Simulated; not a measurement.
With r²SCAN (plane waves, PAW), La₂WN₄ in the tetragonal phase (I4/mmm; La on 4e, W on 2a, N on 4e, N on 4c) relaxes to a = 3.978 Å, c = 12.748 Å. W has 6 nearest neighbours from 1.99 Å (octahedral). Its formation energy from the elements is -1.33 eV/atom, with no fitted shifts.

Electronic character: metallic (no gap). Gap from r²SCAN with spin–orbit coupling: none (metallic). The magnetic state found is non-magnetic (starting moments vanished).

The bulk modulus is 202 GPa. Bader charges are La +1.93, W +2.61, N -1.66 to -1.57 e.

The start of the workflow was typed in or built on a structure type; neither database checked (COD, Materials Project) lists it. Whether it is the stable phase at ambient conditions was not checked. Symmetry was held in the r²SCAN relaxation; whether a distortion lowers the energy is not shown. The workflow began spin-polarised and lost its moments. The references are the lowest solids computed at this level, not always the standard phases (solids in place of the gases). Scalar-relativistic: spin–orbit coupling is off unless named, which matters more the heavier the elements.

Potentials: the later of the program's two PAW sets.
